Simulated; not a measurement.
Relaxed-ion elastic tensor of As2Pt in space group Pa-3 (No. 205; Pt on 4a, As on 8c) in GPa (Voigt order), DFT-r²SCAN with PAW potentials; density 10.56 g/cm³, 18.08 Å³ per atom.

```
 333  62.6  62.6   0.0   0.0   0.0
62.6   333  62.6   0.0   0.0   0.0
62.6  62.6   333   0.0   0.0   0.0
 0.0   0.0   0.0  81.1   0.0   0.0
 0.0   0.0   0.0   0.0  81.1   0.0
 0.0   0.0   0.0   0.0   0.0  81.1
```

Question: Is the crystal mechanically stable?

Answer: Yes: the smallest eigenvalue of C is 81.1 GPa.

Question: Work out the Voigt, Reuss and Hill averages.

Answer: K_V = 153, K_R = 153, K_H = 153; G_V = 103, G_R = 96.5, G_H = 99.6 GPa.

Question: Give Young's modulus, Poisson's ratio, Pugh's ratio and the universal anisotropy index.

Answer: E = 9KG/(3K + G) = 245 GPa; ν = 0.23; K/G = 1.53 (brittle by the Pugh limit of 1.75); A_U = 5G_V/G_R + K_V/K_R − 6 = 0.32.

Question: Estimate the sound speeds and the Debye temperature.

Answer: v_l = √((K + 4G/3)/ρ) = 5200 m/s, v_t = √(G/ρ) = 3070 m/s, mean 3400 m/s; Θ = (h/k)(3n/4πV)^(1/3) v_m = 386 K.

Question: Give the Zener ratio and Young's modulus along [100], [110] and [111].

Answer: A = 2C44/(C11 − C12) = 0.60; 1/E = S11 − 2(S11 − S12 − S44/2)Γ with Γ = 0, 1/4, 1/3 gives 313, 226, 207 GPa.

Question: Solve the Christoffel equation for the three sound speeds along [100], [110], [111].

Answer: Eigenvalues of C_ijkl n_j n_l equal ρv². In km/s, slowest first: [100] 2.77, 2.77, 5.61; [110] 2.77, 3.58, 5.14; [111] 3.33, 3.33, 4.97.

The cell was relaxed with r²SCAN under the symmetry of its start. No spin polarisation was allowed. Spin–orbit coupling is left out wherever it is not named.

Potentials: the later of the program's two PAW sets.
